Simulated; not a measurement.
**GaCo and its competing phases**

The calculation used an electronic-structure code, DFT PBE, scalar-relativistic, plane waves, PAW. Settings: cutoff 420 eV, Γ-centred meshes spaced at most about 0.3 Å⁻¹, and about 0.25 Å⁻¹ or finer for metals (2π included), Gaussian smearing. Spin is collinear in cells that carry moments; the others ran without spin or lost their moments.

Energies over the elements count from the elements' standard structures at the same level, with no fitted energy shifts.

All energies are static (0 K, no zero-point motion). Another magnetic order may lie lower.

The competitors are the elements and 4 reference phases of this chemical system (from databases or known types: Ga3Co, GaCo, GaCo3, GaCo4), relaxed at the same level; other known phases may be missing.

The candidate was reached from: random cell.

```cif
data_structure
_symmetry_space_group_name_H-M 'P 1'
_symmetry_Int_Tables_number 1
_cell_length_a 3.3955
_cell_length_b 3.3955
_cell_length_c 3.3955
_cell_angle_alpha 60.000
_cell_angle_beta 60.000
_cell_angle_gamma 60.000
_cell_volume 27.68
loop_
_atom_site_label
_atom_site_type_symbol
_atom_site_fract_x
_atom_site_fract_y
_atom_site_fract_z
_atom_site_occupancy
Ga1 Ga 0.00000 0.00000 0.00000 1
Co1 Co 0.50000 0.50000 0.50000 1
```

Problem. Is it stable, and against what?

Solution. Not the lowest form: another structure of the same formula lies lower. Its formation energy is 0.241 eV/atom. The lowest competing phase at this composition is this:

```json
{"phase": "GaCo", "space group": "Pm-3m (No. 221)", "source": "COD", "share of atoms": "1.0000", "ΔE_f (eV/atom)": "-0.255"}
```

The candidate lies 0.50 eV/atom above this phase. The candidate matches no cell in the subsets of the Crystallography Open Database and the Materials Project at hand. A phase this far over the hull is unlikely to be made. Shaken at random and relaxed again it fell by 0.50 eV/atom, so it probably isn't a firm minimum. It has the rock salt type.
